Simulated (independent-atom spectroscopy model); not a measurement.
# ErFe₂: ion backscattering

Material: ErFe₂, density 9.694 g/cm³ (from a DFT-relaxed cell). Simulated ion backscattering from a thin film (Rutherford cross sections with L'Ecuyer screening, mean atomic weights, no energy loss or resonances); ideal resolution, and atoms about as light as the ion give no peak.

Conditions: 2 MeV ⁴He ions, scattering angle 120°.

```tsv
energy (keV)	assignment	relative intensity	kinematic factor	cross section (b/sr)
1612	Fe	29.4	0.8062	1.54
1861	Er	100.0	0.9307	10.5
```
